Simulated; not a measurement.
Input:

Input:
```yaml
crystal:
  lattice:
    - [3.9780531562, 0.0, 0.0]
    - [0.0, 3.9780531562, 0.0]
    - [0.0, 0.0, 7.0427388837]
  atoms:
    - { symbol: Si, position: [0.0, 0.0, 0.5] }
    - { symbol: Sn, position: [0.5, 0.5, 0.0] }
    - { symbol: Pt, position: [0.0, 0.5, 0.295635534] }
    - { symbol: Pt, position: [0.0, 0.5, 0.704364466] }
    - { symbol: Pt, position: [0.5, 0.0, 0.295635534] }
    - { symbol: Pt, position: [0.5, 0.0, 0.704364466] }
    - { symbol: Pt, position: [0.0, 0.0, 0.0] }
kpoints:
  mp_grid: { grid: [10, 10, 6] }
hamiltonian:
  xc: r2scan
  pseudopotentials: { kind: paw }
scf:
  occupations: { method: gaussian, width: 0.05 }
relax:
  f_tol: 0.01
  max_steps: 60
  cell: { stress_tol: 0.015 }
output: { eigenvalues: true }
```

Output (shortened):

```
Pseudopotential: Si, paw, valence charge 4
Pseudopotential: Sn, paw, valence charge 14
Pseudopotential: Pt, paw, valence charge 18
Functional definition: r2SCAN
Crystal: 7 atoms, lattice volume = 111.451 Å³
Basis set: ecut = 500 eV, 2841 PW (Γ), exchange–correlation on 120×120×216 points (64 copies of the dense FFT grid, shifted against one another)
Bands: 65, of which v1, the nominal top of the filled ones, is band 54 counted from 1 (53 counted from 0)
Symmetry: 16 space group operations
Space group: P4/mmm (ITA 123), of the structure as read, at distance tolerance 4.8e-5 Å
k-points: 84 of 600
SCF iter   1: F=—  HF=-69365.654260 eV  |F-HF|=—  |Δ(HF+E_count)|=         —  Δρ=1.38e-2  dr2=2.62e-1  dr2_τ=8.57e-2  ethr=1.77e-3  ⟨swp⟩=6.0  Hψ=20632  notcnv=0  defer=6
preconditioner: auto → Resta (q_TF=auto, 2.714 Å⁻¹)
SCF iter   2: F=—  HF=-69365.659494 eV  |F-HF|=—  |Δ(HF+E_count)|=   5.23e-3  Δρ=5.02e-3  dr2=2.06e-2  dr2_τ=8.24e-3  ethr=2.43e-4  ⟨swp⟩=2.0  Hψ=8625  notcnv=0  defer=407
preconditioner: auto → Kerker (q_TF=auto, 2.714 Å⁻¹)
SCF iter   3: F=—  HF=-69365.661611 eV  |F-HF|=—  |Δ(HF+E_count)|=   2.12e-3  Δρ=2.34e-3  dr2=4.21e-3  dr2_τ=3.36e-4  ethr=1.91e-5  ⟨swp⟩=2.0  Hψ=7056  notcnv=0  defer=407
SCF iter   4: F=—  HF=-69365.662118 eV  |F-HF|=—  |Δ(HF+E_count)|=   5.07e-4  Δρ=6.09e-4  dr2=4.97e-4  dr2_τ=8.57e-5  ethr=3.90e-6  ⟨swp⟩=2.1  Hψ=7393  notcnv=0  defer=407
SCF iter   5: F=—  HF=-69365.662180 eV  |F-HF|=—  |Δ(HF+E_count)|=   6.17e-5  Δρ=2.21e-4  dr2=7.10e-5  dr2_τ=3.45e-6  ethr=4.60e-7  ⟨swp⟩=2.0  Hψ=7443  notcnv=0  defer=407
SCF iter   6: F=—  HF=-69365.662207 eV  |F-HF|=—  |Δ(HF+E_count)|=   2.72e-5  Δρ=5.57e-5  dr2=6.85e-6  dr2_τ=2.78e-7  ethr=6.58e-8  ⟨swp⟩=2.0  Hψ=7438  notcnv=0  defer=407
SCF iter   7: F=—  HF=-69365.662208 eV  |F-HF|=—  |Δ(HF+E_count)|=   1.27e-6  Δρ=2.34e-5  dr2=1.38e-6  dr2_τ=3.79e-8  ethr=6.34e-9  ⟨swp⟩=2.0  Hψ=7866  notcnv=0  defer=407
SCF iter   8: F=—  HF=-69365.662208 eV  |F-HF|=—  |Δ(HF+E_count)|=   4.13e-8  Δρ=6.08e-6  dr2=1.38e-7  dr2_τ=4.30e-9  ethr=1.27e-9  ⟨swp⟩=2.0  Hψ=7805  notcnv=0  defer=407
SCF iter   9: F=-69365.662208 eV  HF=-69365.662208 eV  |F-HF|=1.33e-8  |Δ(HF+E_count)|=   9.66e-9  Δρ=2.71e-6  dr2=2.05e-8  dr2_τ=7.61e-10  ethr=9.26e-11  ⟨swp⟩=9.4  Hψ=21789  notcnv=0
SCF 1 converged in 9 iterations: F = -69365.662208 eV  dr2 = 2.05e-8
relax step   1: F+E_penalty+E_count = -69365.66220816 eV  Δ(F+E_penalty+E_count) = +0.000e0 eV  max|allowed force component| = 7.207e-4 eV/Å  Δτ_max = 0.0000 Å  P = +0.009 GPa  Ω = 111.451 Å³  (9 SCF iters, dr2 threshold 1.00e-7 eV, accepted)
Crystal: 7 atoms, lattice volume = 111.448 Å³
iter 1 solved again at ethr=7.71e-9 eV; its pass at ethr=3.10e-3 eV (dr2=8.33e-6 eV) is discarded
SCF iter   1: F=—  HF=-69365.662037 eV  |F-HF|=—  |Δ(HF+E_count)|=         —  Δρ=1.05e-4  dr2=8.91e-6  dr2_τ=2.69e-4  ethr=7.71e-9  ⟨swp⟩=3.0  Hψ=23452  notcnv=0
preconditioner: auto → Resta (q_TF=auto, 2.714 Å⁻¹)
SCF iter   2: F=—  HF=-69365.662214 eV  |F-HF|=—  |Δ(HF+E_count)|=   1.77e-4  Δρ=5.57e-5  dr2=1.34e-6  dr2_τ=2.63e-7  ethr=7.71e-9  ⟨swp⟩=2.1  Hψ=10002  notcnv=0
SCF iter   3: F=—  HF=-69365.662215 eV  |F-HF|=—  |Δ(HF+E_count)|=   4.67e-7  Δρ=3.06e-5  dr2=3.54e-7  dr2_τ=4.98e-8  ethr=1.24e-9  ⟨swp⟩=1.8  Hψ=6292  notcnv=0
SCF iter   4: F=—  HF=-69365.662215 eV  |F-HF|=—  |Δ(HF+E_count)|=   2.42e-7  Δρ=1.17e-5  dr2=1.34e-7  dr2_τ=1.83e-8  ethr=3.28e-10  ⟨swp⟩=2.0  Hψ=7835  notcnv=0
SCF iter   5: F=-69365.662215 eV  HF=-69365.662215 eV  |F-HF|=2.91e-10  |Δ(HF+E_count)|=   1.24e-8  Δρ=2.58e-6  dr2=9.40e-9  dr2_τ=8.36e-10  ethr=1.18e-11  ⟨swp⟩=3.1  Hψ=20635  notcnv=0
SCF 2 converged in 5 iterations: F = -69365.662215 eV  dr2 = 9.40e-9
relax step   2: F+E_penalty+E_count = -69365.66221513 eV  Δ(F+E_penalty+E_count) = -6.962e-6 eV  max|allowed force component| = 2.046e-3 eV/Å  Δτ_max = 0.0003 Å  P = +0.004 GPa  Ω = 111.448 Å³  energy of the carried Pulay correction = +1.880e-6 eV  (5 SCF …
Crystal: 7 atoms, lattice volume = 111.453 Å³
iter 1 solved again at ethr=1.30e-9 eV; its pass at ethr=3.10e-3 eV (dr2=1.40e-6 eV) is discarded
SCF iter   1: F=—  HF=-69365.662193 eV  |F-HF|=—  |Δ(HF+E_count)|=         —  Δρ=4.43e-5  dr2=1.51e-6  dr2_τ=4.49e-5  ethr=1.30e-9  ⟨swp⟩=3.0  Hψ=23153  notcnv=0
preconditioner: auto → Resta (q_TF=auto, 2.714 Å⁻¹)
SCF iter   2: F=—  HF=-69365.662227 eV  |F-HF|=—  |Δ(HF+E_count)|=   3.33e-5  Δρ=2.39e-5  dr2=2.55e-7  dr2_τ=5.55e-8  ethr=1.30e-9  ⟨swp⟩=2.1  Hψ=10006  notcnv=0
SCF iter   3: F=—  HF=-69365.662227 eV  |F-HF|=—  |Δ(HF+E_count)|=   7.19e-8  Δρ=1.32e-5  dr2=6.53e-8  dr2_τ=8.85e-9  ethr=2.36e-10  ⟨swp⟩=1.4  Hψ=5514  notcnv=0
SCF iter   4: F=—  HF=-69365.662227 eV  |F-HF|=—  |Δ(HF+E_count)|=   3.83e-8  Δρ=5.27e-6  dr2=2.69e-8  dr2_τ=3.46e-9  ethr=6.05e-11  ⟨swp⟩=2.0  Hψ=7809  notcnv=0
SCF iter   5: F=-69365.662227 eV  HF=-69365.662227 eV  |F-HF|=1.02e-10  |Δ(HF+E_count)|=   1.79e-9  Δρ=1.01e-6  dr2=1.13e-9  dr2_τ=1.10e-10  ethr=1.33e-11  ⟨swp⟩=4.0  Hψ=17287  notcnv=0
SCF 3 converged in 5 iterations: F = -69365.662227 eV  dr2 = 1.13e-9
relax step   3: F+E_penalty+E_count = -69365.66222682 eV  Δ(F+E_penalty+E_count) = -1.169e-5 eV  max|allowed force component| = 2.142e-4 eV/Å  Δτ_max = 0.0000 Å  P = -0.001 GPa  Ω = 111.453 Å³  energy of the carried Pulay correction = -1.161e-7 eV  (5 SCF …
Crystal: 7 atoms, lattice volume = 111.453 Å³
iter 1 solved again at ethr=1.67e-7 eV; its pass at ethr=3.10e-3 eV (dr2=1.80e-4 eV) is discarded
SCF iter   1: F=—  HF=-69365.662218 eV  |F-HF|=—  |Δ(HF+E_count)|=         —  Δρ=1.44e-6  dr2=1.67e-9  dr2_τ=1.47e-9  ethr=1.67e-7  ⟨swp⟩=3.9  Hψ=34422  notcnv=0
preconditioner: auto → Resta (q_TF=auto, 2.714 Å⁻¹)
SCF iter   2: F=—  HF=-69365.662222 eV  |F-HF|=—  |Δ(HF+E_count)|=   3.91e-6  Δρ=8.46e-7  dr2=6.03e-10  dr2_τ=1.09e-10  ethr=1.55e-12  ⟨swp⟩=4.0  Hψ=15876  notcnv=0
SCF iter   3: F=—  HF=-69365.662222 eV  |F-HF|=—  |Δ(HF+E_count)|=  1.60e-10  Δρ=4.29e-7  dr2=1.95e-10  dr2_τ=1.58e-11  ethr=1.00e-12  ⟨swp⟩=1.0  Hψ=5461  notcnv=0
SCF iter   4: F=—  HF=-69365.662222 eV  |F-HF|=—  |Δ(HF+E_count)|=  1.46e-10  Δρ=1.47e-7  dr2=3.15e-11  dr2_τ=7.19e-12  ethr=1.00e-12  ⟨swp⟩=1.3  Hψ=5493  notcnv=0
SCF iter   5: F=—  HF=-69365.662222 eV  |F-HF|=—  |Δ(HF+E_count)|=    0.00e0  Δρ=9.08e-8  dr2=1.17e-11  dr2_τ=2.29e-12  ethr=1.00e-12  ⟨swp⟩=1.0  Hψ=5460  notcnv=0
SCF iter   6: F=-69365.662222 eV  HF=-69365.662222 eV  |F-HF|=0.00e0  |Δ(HF+E_count)|=  1.46e-11  Δρ=3.97e-8  dr2=1.70e-12  dr2_τ=2.26e-13  ethr=1.00e-12  ⟨swp⟩=5.3  Hψ=21137  notcnv=0
SCF 4 converged in 6 iterations: F = -69365.662222 eV  dr2 = 1.70e-12
relax step   4: F+E_penalty+E_count = -69365.66222208 eV  Δ(F+E_penalty+E_count) = +4.741e-6 eV  max|allowed force component| = 2.091e-4 eV/Å  Δτ_max = 0.0000 Å  P = -0.001 GPa  Ω = 111.453 Å³  stress off target by 8.56e-4 GPa  SCF on the basis re-selected at …
basis re-selected at this cell: Δ(F+E_penalty+E_count) = +4.741e-6 eV, ΔP =  0.000 GPa vs the last step
the relaxation is at rest under the 16 symmetry operations that the run kept from its start: a minimum is not shown …
SCF converged after 6 iterations
Stability not checked: this state was not tested for a lower state beside it, because too few of the mixer's solves of this state at the end of the SCF gave a …
Free energy (F): -69365.662222 eV
Harris-Foulkes:  -69365.662222 eV  (|F-HF|=0.00e0)
Internal energy: -69365.661416 eV  (E = F + TS)
E sigma→0 (E₀):  -69365.661819 eV
Entropy (-TS):   -0.000806 eV (-0.115 meV/atom)
Fermi energy:    19.795972 eV
--- Per-component energies (eV) ---
  E_band       = -967.841209
  E_kinetic    = 3431.058964
  E_local      = -9396.462957  (includes V_loc(G=0)·N_el)
  E_nonlocal   = 1001.280285
  E_hartree    = 3797.096289
  E_xc         = -1680.868194
  E_vxc        = -1850.289154  (∫ρ·V_xc dr)
  E_paw        = -52085.255457  (= ΣΔE_a)
  E_vpaw       = -1865.536042  (= ΣTr[D̂ρ^β])
  E_aug_tail   = 0.000714  (compensation charges beyond the density's cutoff)
  E_vtau       = 117.914338  (kinetic-family band-sum trace: ∫τ·v_τ [+ j·A + Jᵃ·Aᵃ] dr)
  E_ewald      = -14432.012476
  E_core_change = -0.498585  (= ΣΔE_core)
  E_smearing   = -0.000806  (= −TS)
  E_closure    =  0.000000  (closes the sum)
  Σ components = -69365.662222   (vs F -69365.662222, Δ=0.00e0)
  [band-id]    e_kinetic+e_local+e_nonlocal+2·e_hartree+e_vxc+e_vpaw+e_augmentation_tail+e_vtau = -967.841272   (vs E_band -967.841209, Δ=-6.29e-5)
--- Forces (eV/Å), atoms counted from 1 ---
  atom   1  Si     0.00000000     0.00000000     0.00000000
  atom   2  Sn     0.00000000     0.00000000     0.00000000
  atom   3  Pt     0.00000000     0.00000000    -0.00020911
  atom   4  Pt     0.00000000     0.00000000     0.00020911
  atom   5  Pt     0.00000000     0.00000000    -0.00020911
  atom   6  Pt     0.00000000     0.00000000     0.00020911
  atom   7  Pt     0.00000000     0.00000000     0.00000000
  max |Σ_I F_I| component: 6.94e-18 eV/Å
--- Stress (GPa, compression-positive) ---
       -0.000835       0.000000       0.000000
        0.000000      -0.000835       0.000000
        0.000000       0.000000      -0.000856
  P = ⅓ Tr σ = -0.0008 GPa (-0.008 kbar)
--- Band table (eV; the first three rows and the last of 84) ---
  k-point 0: bands = ["-80.8166", "-80.8126", "-80.7955", "-80.7917", "-80.5594", "-34.6187", "-34.6187", "-34.6009", "-34.6009", "-34.5301", "-34.4817", "-34.4622", "-34.3904", "-34.3128", "-34.3128", "-34.3042", "-34.3042", "-34.2341", "-34.2341", …
  k-point 1: bands = ["-80.8165", "-80.8126", "-80.7955", "-80.7917", "-80.5594", "-34.6175", "-34.6175", "-34.6021", "-34.6021", "-34.5363", "-34.4815", "-34.4541", "-34.3906", "-34.3126", "-34.3126", "-34.3045", "-34.3045", "-34.2340", "-34.2340", …
  k-point 2: bands = ["-80.8164", "-80.8127", "-80.7955", "-80.7917", "-80.5594", "-34.6144", "-34.6144", "-34.6054", "-34.6054", "-34.5461", "-34.4811", "-34.4405", "-34.3910", "-34.3120", "-34.3120", "-34.3052", "-34.3052", "-34.2338", "-34.2338", …
  k-point 83: bands = ["-80.8059", "-80.8059", "-80.8021", "-80.8021", "-80.5595", "-34.7190", "-34.6891", "-34.5044", "-34.5044", "-34.4850", "-34.4762", "-34.4384", "-34.4380", "-34.4380", "-34.4298", "-34.2318", "-34.2250", "-34.2204", "-34.2204", …
--- Relaxed structure (3 steps of the walk, 3 accepted, 1 SCFs on fresh bases) ---
  F+E_penalty+E_count = -69365.66222208 eV   max|allowed force component| = 2.091e-4 eV/Å   (the final SCF, on the basis selected at the relaxed cell)
  cell:  # Å, volume = 111.4526 Å³
    - [3.978942629079743, 0.0, 0.0]
    - [0.0, 3.978942629079743, 0.0]
    - [0.0, 0.0, 7.039710067401875]
  atoms:
    - { symbol: Si, position: [0.0, 0.0, 0.49999999999999994] }
    - { symbol: Sn, position: [0.49999999999999994, 0.49999999999999994, 0.0] }
    - { symbol: Pt, position: [0.0, 0.49999999999999994, 0.2956016568831387] }
    - { symbol: Pt, position: [0.0, 0.49999999999999994, 0.7043983431168612] }
    - { symbol: Pt, position: [0.49999999999999994, 0.0, 0.2956016568831387] }
    - { symbol: Pt, position: [0.49999999999999994, 0.0, 0.7043983431168612] }
    - { symbol: Pt, position: [0.0, 0.0, 0.0] }
```

Cost: very roughly 6 core-minutes on shared cores.

The workflow started from a Materials Project entry (that database holds measured and hypothetical structures alike); the Crystallography Open Database copy checked does not list it. Its standing as an ambient phase is unchecked. The cell was relaxed with r²SCAN under the symmetry of its start; its stability against distortions is not shown here. The run is not spin-polarised. Spin–orbit coupling is left out wherever it is not named.

Potentials: the later of the program's two PAW sets.

The program is a plane-wave DFT code.
